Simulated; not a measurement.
## Two states of NiF3

```yaml
crystal:
  lattice:
    - [5.28277, 0.00000, 0.00000]
    - [-2.64138, 4.57501, 0.00000]
    - [-2.64138, 1.52500, 4.42098]
  atoms:
    - { symbol: F, position: [0.81030, 0.75000, 0.75000] }
    - { symbol: F, position: [0.25000, 0.31030, 0.75000] }
    - { symbol: F, position: [0.68970, 0.18970, 0.75000] }
    - { symbol: F, position: [0.18970, 0.25000, 0.25000] }
    - { symbol: F, position: [0.75000, 0.68970, 0.25000] }
    - { symbol: F, position: [0.31030, 0.81030, 0.25000] }
    - { symbol: Ni, position: [0.00000, 0.00000, 0.00000] }
    - { symbol: Ni, position: [0.50000, 0.50000, 0.50000] }
```

Method: r2SCAN, with U_eff = 2.64 eV on Ni d (all-electron-ortho-atomic projectors); PAW, plane waves to 500 eV, 5×5×5 Γ-centred mesh, fermi-dirac occupations (width 0.1 eV), atoms fixed.

State A: Ni7 up, Ni8 up (collinear spin). State B: Ni7 up, Ni8 down (collinear spin).

Task: Which state is lower, and how do they differ?

Result: State B is lower by 17.3 meV an atom at zero smearing; in free energy at this smearing B lies -13.8 meV an atom from A.

```json
{"state": "A", "free energy (meV/atom)": "13.8", "largest moment in a small sphere (μB)": "1.24", "net moment (μB/cell)": "2.02", "gap on mesh (eV)": "0.05 (under the smearing)", "pressure (GPa)": "-7.3", "largest force (eV/Å)": "0.02"}
{"state": "B", "free energy (meV/atom)": "0.0", "largest moment in a small sphere (μB)": "2.21", "net moment (μB/cell)": "0.00", "gap on mesh (eV)": "1.75", "pressure (GPa)": "-4.7", "largest force (eV/Å)": "0.07"}
```

Origin: a known structure type with other elements, at an estimated volume, so it need not be a known compound. Caveats: gaps of Fe, Co and Ni magnets come out low on these datasets; another magnetic order, which this cell may not hold, can open a gap.

Of two timed runs behind this (inputs of 8 atoms), the shorter took 75 s of wall time and the longer 3 min, on one thread (processor not recorded). The program was a development build.
